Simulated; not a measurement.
Relaxed-ion elastic tensor of ZrCl₄ in space group P2/c (No. 13; Zr on 2e, Cl on 4g, Cl on 4g) in GPa (Voigt order), LDA in a plane-wave PAW code; density 3.07 g/cm³, 25.20 Å³ per atom.

|  | 1 | 2 | 3 | 4 | 5 | 6 |
|---|---|---|---|---|---|---|
| 1 | 23.6 | 9.1 | 8.3 | 0.0 | 3.1 | 0.0 |
| 2 | 9.1 | 22.5 | 9.1 | 0.0 | -1.9 | 0.0 |
| 3 | 8.3 | 9.1 | 39.2 | 0.0 | -5.8 | 0.0 |
| 4 | 0.0 | 0.0 | 0.0 | 9.5 | 0.0 | -2.2 |
| 5 | 3.1 | -1.9 | -5.8 | 0.0 | 7.0 | 0.0 |
| 6 | 0.0 | 0.0 | 0.0 | -2.2 | 0.0 | 7.0 |

Is the crystal mechanically stable?

Yes: the smallest eigenvalue of C is 4.4 GPa.

Work out the Voigt, Reuss and Hill averages.

K_V = 15.4, K_R = 14.5, K_H = 15.0; G_V = 8.6, G_R = 6.8, G_H = 7.7 GPa.

Give Young's modulus, Poisson's ratio, Pugh's ratio and the universal anisotropy index.

E = 9KG/(3K + G) = 19.8 GPa; ν = 0.28; K/G = 1.94 (ductile by the Pugh limit of 1.75); A_U = 5G_V/G_R + K_V/K_R − 6 = 1.37.

Estimate the sound speeds and the Debye temperature.

v_l = √((K + 4G/3)/ρ) = 2870 m/s, v_t = √(G/ρ) = 1590 m/s, mean 1770 m/s; Θ = (h/k)(3n/4πV)^(1/3) v_m = 179 K.

Solve the Christoffel equation for the three sound speeds along x, y, z.

Eigenvalues of C_ijkl n_j n_l equal ρv². In km/s, slowest first: x 1.45, 1.51, 2.80; y 1.36, 1.88, 2.71; z 1.39, 1.76, 3.62.

How much does each axis shrink under pressure?

Linear compressibilities β_i = Σ_j S_ij (j = 1 to 3): x 25, y 29, z 15 per TPa.

The first step of the workflow began from a Materials Project structure, measured or hypothetical; the Crystallography Open Database files this formula in space group No. 13, but the cells were not matched. Its standing as an ambient phase is unchecked. Symmetry was held in the LDA relaxation; its stability against distortions is not shown here. The run is not spin-polarised. A crystal of weakly bound chains computed without a dispersion correction: the cell and the soft elastic constants depend strongly on that.

Potentials: the earlier of the program's two PAW sets. The files were generated under PBE; for other functionals the program regenerates the frozen cores, and for LDA and PBEsol the local potential too.
